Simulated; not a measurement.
TlI:
```
CELL_PARAMETERS angstrom
      4.24541     0.00000     0.00000
      0.00000     4.24541     0.00000
      0.00000     0.00000     4.24541
ATOMIC_POSITIONS crystal
  Tl 0.00000 0.00000 0.00000
  I  0.50000 0.50000 0.50000
```

Relaxed with r²SCAN+D4. Special points in fractions of this cell's reciprocal vectors: Γ (0.000, 0.000, 0.000); X (0.000, 0.500, 0.000); M (0.500, 0.500, 0.000); R (0.500, 0.500, 0.500).

Question: List the band energies nearest the valence-band maximum at these points for the unnamed program at the r²SCAN+D4 level (PAW).

Answer: In eV from the valence-band maximum; about four levels below and three above (degenerate sets whole), none deeper than 8.9 eV; points with the same levels are listed once.

```tsv
k	below	above
Γ	-4.40 -0.92 -0.92 -0.92	6.34 6.34 6.82 6.82 6.82
X	-5.50 -0.36 -0.36 -0.10	2.39 5.14 5.14
M	-4.13 -2.67 -2.67 -0.21	5.10 5.10 6.42
R	-3.44 -1.71 -1.71 -1.71	2.07 2.07 2.07
```

Space group Pm-3m (CsCl type). The first step of the workflow began from a Materials Project structure, measured or hypothetical; the Crystallography Open Database files this formula in space group No. 221, but the cells were not matched. Its standing as an ambient phase is unchecked. Symmetry was held in the r²SCAN+D4 relaxation; its stability against distortions is not shown here. Spin–orbit coupling is left out wherever it is not named.

Potentials: the later of the program's two PAW sets.
